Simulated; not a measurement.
The relaxed structure here is a generated cell of Tl: the first start was made by placing the elements on the sites of a structure type, and the end was not matched to a known phase here, so it may be hypothetical. Known forms of Tl include space group No. 194.

The end point of a relaxation of Tl. The numbers are results of r2SCAN (plane waves to 500 eV, PAW, scalar-relativistic), not measurements.

```xyz
8
Lattice="-3.9187 3.9187 3.9187 3.9187 -3.9187 3.9187 3.9187 3.9187 -3.9187" Properties=species:S:1:pos:R:3 pbc="T T T"
Tl     1.8290     1.8290     1.8290
Tl    -1.8290     2.0897     1.8290
Tl     2.0897     1.8290    -1.8290
Tl     1.8290    -1.8290     2.0897
Tl     3.7884     3.7884     3.7884
Tl     0.1303     4.0490    -0.1303
Tl     4.0490    -0.1303     0.1303
Tl    -0.1303     0.1303     4.0490
```

Problem. Determine the symmetry and give the standard cell with its independent sites.

Solution. Space group I-43d (No. 220); a = 7.837 Å, b = 7.837 Å, c = 7.837 Å, α = 90.00°, β = 90.00°, γ = 90.00°

| atom | site | symmetry | x | y | z |
|---|---|---|---|---|---|
| Tl | 16c | .3. | 0.2334 | 0.2334 | 0.2334 |

This is the AFLOW prototype A_cI16_220_c (as in Li).

Problem. Give the shortest distances between elements (the closest pairs, up to four, under 3.6 Å).

Solution. Tl–Tl 3.39 Å.

The volume per atom comes out as 30.09 Å³ and the density is 11.28 g/cm³. The band gap is zero (metallic) and the density of states at the Fermi level is about 0.32 states/eV/atom (0.05 eV Fermi–Dirac broadening, 9×9×9 k-mesh).

No spin polarisation in the result.

The run could not lose the symmetry of its start: the end is stationary, and may be a saddle point rather than a minimum.
